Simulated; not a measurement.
**Question.** Ga in space group Cmcm (No. 63; Ga on 8g) is relaxed with PBE (plane waves, PAW). What lattice parameters of the conventional cell result?

**Answer.** a = 7.784 Å, b = 4.680 Å, c = 4.660 Å.

**Question.** Give the free coordinates with the occupied sites.

**Answer.** In one choice of origin and axes:

| atom | site | symmetry | x | y | z |
|---|---|---|---|---|---|
| Ga | 8g | ..m | 0.1628 | 0.1700 | 0.2500 |

The workflow started from a Materials Project entry (that database holds measured and hypothetical structures alike); the Crystallography Open Database files this formula in space group No. 63, but the cells were not matched. It is not the phase usual at ambient conditions (space group No. 64). The PBE relaxation kept the symmetry of its start; whether a distortion lowers the energy is not shown. Axis ratios of metals converge slowly with the k-mesh, so a and c are less sure than the volume.

Potentials: the later of the program's two PAW sets.
